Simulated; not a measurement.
YCu (space group Pnma)

```
YCu
1.0
    6.99199     0.00000     0.00000
    0.00000     4.35360     0.00000
    0.00000     0.00000     5.23920
Y Cu
4 4
Cartesian
  1.26606   3.26520   4.55484
  5.72593   1.08840   0.68436
  2.22993   1.08840   1.93524
  4.76206   3.26520   3.30395
  0.22612   3.26520   1.97955
  6.76587   1.08840   3.25964
  3.26987   1.08840   4.59915
  3.72211   3.26520   0.64004
```

The slice is a (100) plane (indices of the conventional cell) through the point (0.468, 0.250, 0.878) (fractional), spanned by u = [010] and v = [001] in vectors of this cell: u (4.35 Å) and v (5.24 Å, at 90° to u). It covers one period; positions are fractions (u, v).

These are LDA (plane waves to 420 eV, PAW, scalar-relativistic) values and carry that method's errors. k mesh 7×11×9. Inside the PAW spheres the values are not all-electron values, and peaks at nuclei hang on which shells count as valence. This structure of YCu comes from the Materials Project and wasn't matched to a measured cell, so whether it has been observed is unchecked; the measured ambient cells at hand have space group No. 221. YCu is run without spin polarisation. YCu was relaxed with its symmetry unable to fall.

Question: Sketch the valence electron density on this plane as a map.

Answer: 
```
|9988553311110000000000001111335588|
|6655442211110000000000001111224455|
|3333221111000000000000000011112233|
|1111111100000000000000000000111111|
|1111000000000000000000000000000011|
|0000000000000000000000000000000000|
|0000000000000000000000000000000000|
|1111000000000000000000000000000011|
|2211110000000000000000000000001111|
|2222110000000000000000000000001122|
|2222110000001111111111110000001122|
|1111110000111122222222111100001111|
|1111000011112233444433221111000011|
|0000001111223355666655332211110000|
|1111111111223355777755332211111111|
|2211111111223355666655332211111111|
|3333221111112233444433221111112233|
|6655442211111122222222111111224455|
|9988553322111111111111111122335588|
|9999663322111111111111111122336699|
```
Scale: ten equal steps from -1.04 (start of '0') to 1.84 (end of '9'), in the order '0123456789'. Values: log₁₀ of the valence density in e/Å³. The map has 17 points along u (two characters each, u = 0 at the left) and 20 along v (v = 0 in the bottom row). The scale is logarithmic, as a density can span decades between atoms and voids.
